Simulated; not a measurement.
MoIr3:
```cif
data_Ir3Mo
_chemical_formula_sum 'Ir3 Mo1'
_space_group_name_H-M_alt 'Pm-3m'
_space_group_IT_number 221
_space_group_name_Hall '-P 4 2 3'
_cell_length_a 3.84714
_cell_length_b 3.84714
_cell_length_c 3.84714
_cell_angle_alpha 90.000
_cell_angle_beta 90.000
_cell_angle_gamma 90.000
loop_
_atom_site_label
_atom_site_type_symbol
_atom_site_symmetry_multiplicity
_atom_site_Wyckoff_symbol
_atom_site_fract_x
_atom_site_fract_y
_atom_site_fract_z
_atom_site_occupancy
Ir1 Ir 3 c 0.00000 0.50000 0.50000 1
Mo1 Mo 1 a 0.00000 0.00000 0.00000 1
```

Relaxed with PBEsol.

Task: Decompose the optical modes at the zone centre into irreducible representations, and say which are infrared and Raman allowed.

Result: Point group m-3m: Γ_opt = 2T1u + T2u. Infrared: T1u. Raman: none.

Task: Assign frequencies (DFPT, PBEsol (plane waves, PAW)).

Result: T2u 121, T1u 146, T1u 163 cm⁻¹.

The cell is a constructed one: a structure type filled with these elements; neither database checked (COD, Materials Project) lists it. COD files the formula under space group No. 194. Its standing as an ambient phase is unchecked. The PBEsol relaxation kept the symmetry of its start; its stability against distortions is not shown here. No spin polarisation was allowed. As this level gives no gap, phonon frequencies hold no LO–TO term and depend on the k-mesh and smearing (Fermi–Dirac, 0.1 eV here). Scalar-relativistic: spin–orbit coupling is off unless named, which matters more the heavier the elements.

Potentials: the earlier of the program's two PAW sets. The files were generated under PBE; for other functionals the program regenerates the frozen cores, and for LDA and PBEsol the local potential too.
